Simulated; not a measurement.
Input:

Input:
```yaml
crystal:
  lattice:
    - [4.3503590097, 0.0, 0.0]
    - [0.0, 4.3503590097, 0.0]
    - [0.0, 0.0, 4.3503590097]
  atoms:
    - { symbol: Co, position: [0.8542613699, 0.6457386301, 0.3542613699] }
    - { symbol: Co, position: [0.6457386301, 0.3542613699, 0.8542613699] }
    - { symbol: Co, position: [0.3542613699, 0.8542613699, 0.6457386301] }
    - { symbol: Co, position: [0.1457386301, 0.1457386301, 0.1457386301] }
    - { symbol: Si, position: [0.1569003209, 0.3430996791, 0.6569003209] }
    - { symbol: Si, position: [0.3430996791, 0.6569003209, 0.1569003209] }
    - { symbol: Si, position: [0.6569003209, 0.1569003209, 0.3430996791] }
    - { symbol: Si, position: [0.8430996791, 0.8430996791, 0.8430996791] }
kpoints:
  mp_grid: { grid: [10, 10, 10] }
  band_path:
    path:
      - [[0.0, 0.0, 0.0], [0.0, 0.5, 0.0], [0.5, 0.5, 0.0], [0.0, 0.0, 0.0], [0.5, 0.5, 0.5], [0.0, 0.5, 0.0]]  # Γ-X-M-Γ-R-X
      - [[0.5, 0.5, 0.5], [0.5, 0.5, 0.0], [0.5, 0.0, 0.0]]  # R-M-X_1
    npoints: 16
basis: { xc_grid: 2 }
hamiltonian:
  xc: lda
  pseudopotentials: { kind: paw }
scf:
  n_extra_bands: 16
  convergence: { dr2_threshold: 0.0000000001 }
  occupations: { method: gaussian, width: 0.05 }
checkpoint: { write: metal.run }
output:
  forces: true
  stress: true
  eigenvalues: true
  cutoff_correction: 700 eV
  dos:
    e_range: [-15.0, 12.0]
    de: 0.05
    nscf_kmesh: { grid: [14, 14, 14] }
    projected: { site_lists: { cell: [Co, Si] } }
```

Output (shortened):

```
Pseudopotential: Co, paw, valence charge 17
Pseudopotential: Si, paw, valence charge 4
Functional definition: SPW92
Crystal: 8 atoms, lattice volume = 82.333 Å³
Basis set: ecut = 420 eV, 1575 PW (Γ), exchange–correlation on 60×60×60 points (8 copies of the dense FFT grid, shifted against one another)
Bands: 58, of which v1, the nominal top of the filled ones, is band 42 counted from 1 (41 counted from 0)
Symmetry: 12 space group operations
Space group: P213 (ITA 198), of the structure as read, at distance tolerance 4.4e-5 Å
k-points: 76 of 1000 (time reversal used)
SCF iter   1: F=—  HF=-22691.834867 eV  |F-HF|=—  |Δ(HF+E_count)|=         —  Δρ=1.15e-2  dr2=3.09e-2  ethr=1.77e-3  ⟨swp⟩=5.9  Hψ=17685  notcnv=0  defer=128
preconditioner: auto → Kerker (q_TF=auto, 2.737 Å⁻¹)
SCF iter   2: F=—  HF=-22691.824481 eV  |F-HF|=—  |Δ(HF+E_count)|=   1.04e-2  Δρ=4.90e-3  dr2=6.75e-3  ethr=3.68e-5  ⟨swp⟩=2.4  Hψ=7766  notcnv=0  defer=703
SCF iter   3: F=—  HF=-22691.822671 eV  |F-HF|=—  |Δ(HF+E_count)|=   1.81e-3  Δρ=1.19e-3  dr2=8.49e-4  ethr=8.04e-6  ⟨swp⟩=2.2  Hψ=6926  notcnv=0  defer=703
SCF iter   4: F=—  HF=-22691.822459 eV  |F-HF|=—  |Δ(HF+E_count)|=   2.12e-4  Δρ=2.12e-4  dr2=2.25e-5  ethr=1.01e-6  ⟨swp⟩=2.5  Hψ=5454  notcnv=0  defer=703
SCF iter   5: F=—  HF=-22691.822461 eV  |F-HF|=—  |Δ(HF+E_count)|=   1.64e-6  Δρ=7.23e-5  dr2=2.32e-6  ethr=2.68e-8  ⟨swp⟩=2.0  Hψ=6882  notcnv=0  defer=703
SCF iter   6: F=—  HF=-22691.822453 eV  |F-HF|=—  |Δ(HF+E_count)|=   7.57e-6  Δρ=1.83e-5  dr2=1.95e-7  ethr=2.76e-9  ⟨swp⟩=2.7  Hψ=6293  notcnv=0  defer=703
SCF iter   7: F=—  HF=-22691.822453 eV  |F-HF|=—  |Δ(HF+E_count)|=   3.62e-8  Δρ=4.85e-6  dr2=1.23e-8  ethr=2.32e-10  ⟨swp⟩=2.2  Hψ=5409  notcnv=0  defer=703
SCF iter   8: F=—  HF=-22691.822453 eV  |F-HF|=—  |Δ(HF+E_count)|=   2.78e-9  Δρ=1.15e-6  dr2=8.95e-10  ethr=1.46e-11  ⟨swp⟩=2.1  Hψ=5321  notcnv=0  defer=703
SCF iter  10: F=-22691.822453 eV  HF=-22691.822453 eV  |F-HF|=3.64e-12  |Δ(HF+E_count)|=  3.64e-11  Δρ=4.69e-8  dr2=1.46e-12  ethr=1.00e-12  ⟨swp⟩=4.0  Hψ=11855  notcnv=0
SCF 1 converged in 10 iterations: F = -22691.822453 eV  dr2 = 1.46e-12
NSCF: frozen V_eff on 114 k-points
NSCF: frozen V_eff on 176 k-points
SCF converged after 10 iterations
Free energy (F): -22691.822453 eV
Harris-Foulkes:  -22691.822453 eV  (|F-HF|=3.64e-12)
Internal energy: -22691.821050 eV  (E = F + TS)
E sigma→0 (E₀):  -22691.821752 eV
Entropy (-TS):   -0.001403 eV (-0.175 meV/atom)
Estimated correction to a cutoff of 700 eV: -0.016030 eV
Fermi energy:    17.462150 eV
--- Per-component energies (eV) ---
  E_band       = -877.022724
  E_kinetic    = 2025.716115
  E_local      = -13959.733020  (includes V_loc(G=0)·N_el)
  E_nonlocal   = 1950.334015
  E_hartree    = 6062.957589
  E_xc         = -868.291542
  E_vxc        = -1031.491255  (∫ρ·V_xc dr)
  E_paw        = -7764.720065  (= ΣΔE_a)
  E_vpaw       = -1987.763881  (= ΣTr[D̂ρ^β])
  E_aug_tail   = 0.000203  (compensation charges beyond the density's cutoff)
  E_ewald      = -10140.094671
  E_core_change = 2.010325  (= ΣΔE_core)
  E_smearing   = -0.001403  (= −TS)
  E_closure    = 0.000000  (closes the sum)
  Σ components = -22691.822453   (vs F -22691.822453, Δ=0.00e0)
  [band-id]    e_kinetic+e_local+e_nonlocal+2·e_hartree+e_vxc+e_vpaw+e_augmentation_tail = -877.022645   (vs E_band -877.022724, Δ=7.84e-5)
--- Forces (eV/Å), atoms counted from 1 ---
  atom   1  Co     0.00142555    -0.00142555     0.00142555
  atom   2  Co    -0.00142555     0.00142555     0.00142555
  atom   3  Co     0.00142555     0.00142555    -0.00142555
  atom   4  Co    -0.00142555    -0.00142555    -0.00142555
  atom   5  Si     0.00104548    -0.00104548     0.00104548
  atom   6  Si    -0.00104548     0.00104548     0.00104548
  atom   7  Si     0.00104548     0.00104548    -0.00104548
  atom   8  Si    -0.00104548    -0.00104548    -0.00104548
  max |Σ_I F_I| component: 9.50e-17 eV/Å
--- Stress (GPa, compression-positive) ---
       -0.022762       0.000000       0.000000
        0.000000      -0.022762       0.000000
        0.000000       0.000000      -0.022762
  P = ⅓ Tr σ = -0.0228 GPa (-0.228 kbar)
--- Band table (eV; the first three rows and the last of 76) ---
  k-point 0: bands = ["-76.6390", "-76.6234", "-76.6234", "-76.6234", "-40.4449", "-40.4449", "-40.4449", "-40.3918", "-40.3715", "-40.3715", "-40.3715", "-40.3249", "-40.3249", "-40.3050", "-40.3050", "-40.3050", "3.3726", "9.0527", "9.0527", "9.0527", …
  k-point 1: bands = ["-76.6387", "-76.6248", "-76.6233", "-76.6224", "-40.4490", "-40.4454", "-40.4397", "-40.3928", "-40.3778", "-40.3727", "-40.3640", "-40.3246", "-40.3237", "-40.3064", "-40.3060", "-40.3042", "3.4506", "8.4290", "9.1001", "9.5256", …
  k-point 2: bands = ["-76.6379", "-76.6265", "-76.6231", "-76.6218", "-40.4517", "-40.4467", "-40.4335", "-40.3957", "-40.3824", "-40.3757", "-40.3555", "-40.3238", "-40.3205", "-40.3085", "-40.3082", "-40.3041", "3.6829", "7.6572", "9.2398", "9.9154", …
  k-point 75: bands = ["-76.6273", "-76.6273", "-76.6273", "-76.6273", "-40.4375", "-40.4375", "-40.4375", "-40.4375", "-40.3603", "-40.3603", "-40.3603", "-40.3603", "-40.3043", "-40.3043", "-40.3043", "-40.3043", "7.7925", "7.7925", "7.7925", "7.7925", …
```

Cost: around 2.0 core-minutes (rough) on shared cores.

Space group P2_13. Symmetry was held in the LDA relaxation; phonons on a q-mesh show no instability. The run is not spin-polarised.

Potentials: the later of the program's two PAW sets.

The program is a plane-wave DFT code.
